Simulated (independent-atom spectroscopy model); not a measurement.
**Microprobe k-ratios of EuSb₁₂Ru₄**

Material: EuSb₁₂Ru₄, density 8.22 g/cm³ (from a DFT-relaxed cell). Simulated microprobe data: single-scattering Monte Carlo (8000 tracks, Dirac elastic cross sections, Joy-Luo stopping), k-ratios against notional pure-element standards, absorption on the way out, no fluorescence or Coster-Kronig feeding. H to Be give no line.

Input settings:

```yaml
task: "epma"
elements: ["Eu", "Sb", "Ru"]
counts: [1, 12, 4]
density: 8.22   # g/cm^3
beam_energy: 15.0   # keV
take_off_angle: 52.5   # deg
```

Beam 15 keV at normal incidence, take-off angle 52.5°.

```tsv
line	mass share (%)	k-ratio	k / mass fraction	escaping fraction	mean depth (nm)
Eu Lα	7.5	0.0685	0.91	0.92	160
Sb Lα	72.4	0.683	0.94	0.88	190
Ru Lα	20.0	0.193	0.96	0.82	210
```

Run: 0.47 s of CPU time on 1 thread of Intel(R) Xeon(R) Processor @ 2.60GHz (shared host), peak memory 0.87 GiB. The time includes the standards where they had not yet been cached.
